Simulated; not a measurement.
One crystal and one scan (energy over volume and axial ratio) at two levels, PBEsol (plane waves to 420 eV, PAW, scalar-relativistic) and PBE (plane waves to 420 eV, PAW, scalar-relativistic), each from its own relaxed cell and on its own mesh. The cell shown is that of PBEsol.

SnS (rock salt)

```yaml
crystal:
  lattice:
    - [0.00000, 2.87186, 2.87186]
    - [2.87186, 0.00000, 2.87186]
    - [2.87186, 2.87186, 0.00000]
  atoms:
    - { symbol: Sn, position: [0.50000, 0.50000, 0.50000] }
    - { symbol: S, position: [0.00000, 0.00000, 0.00000] }
```

Two coordinates are scanned: the volume, and the ratio of the stretch along z (the conventional c axis) to the stretch across it. Atoms keep their fractional coordinates.

The energy includes the smearing's −TS. SnS was relaxed with its symmetry unable to fall. The PBE relaxation began in P3_121 and ended in rock salt; the PBEsol one began in rock salt. This is one of several known forms of SnS; the measured ambient cells at hand have space group No. 62. As the smearing reaches across the gap at some points, the response to shear is sensitive to the k mesh, so small differences along c/a are uncertain. Percentages come from the unrounded values.

Results of PBEsol:

| Quantity | Value |
|---|---|
| Lattice constant a (Å) | 5.744 |
| Shear modulus C′ = (C11 − C12)/2 (fit, atoms clamped) (GPa) | 70 |

Task: What does PBE give for the same quantities?

Result: 
```csv
quantity,PBE,PBEsol − PBE
Lattice constant a (Å),5.849,-0.105 (-1.8 %)
"Shear modulus C′ = (C11 − C12)/2 (fit, atoms clamped) (GPa)",57,+13 (+22 %)
```

PBEsol gives the higher value for: shear modulus C′. PBEsol gives the lower value for: lattice constant a. (PBE) At this level, without spin-orbit coupling, the filled and empty bands of rock-salt SnS come within about 0.03 eV of each other at the sampled points of the band path, near L. They may touch between these points, so this doesn't show a true gap. Neither level is exact: the differences show how much the result hangs on the functional.

(Under strain, the slope of the energy per volume gives the stress and its curvature an elastic modulus.)
